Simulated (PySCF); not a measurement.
**What different calculations give for H5FMo (SMILES [F][MoH5])**

| quantity | value | level | conditions |
|---|---|---|---|
| dipole moment | 0.88 D | PBE/def2-TZVPD, PySCF | [1] |
| dipole moment | 1.10 D | ωB97X/def2-TZVPD, PySCF | [1] |
| highest occupied level | -6.77 eV | PBE/def2-TZVPD, PySCF | [1] |
| highest occupied level | -10.39 eV | ωB97X/def2-TZVPD, PySCF | [1] |
| mean static polarisability | 51.8 bohr³ | PBE/def2-TZVPD, PySCF | [1] |
| mean static polarisability | 49.8 bohr³ | ωB97X/def2-TZVPD, PySCF | [1] |
| orbital gap | 0.67 eV | PBE/def2-TZVPD, PySCF | [1] |
| orbital gap | 8.14 eV | ωB97X/def2-TZVPD, PySCF | [1] |

[1] gas phase, hypothetical molecule run as a closed-shell singlet (other spin states not compared), C4v geometry from B3LYP-D3(BJ)/def2-TZVP, which is not a minimum: the relaxed molecule would have another shape and other values.

Each value carries the errors of the level beside it; levels differ from row to row.
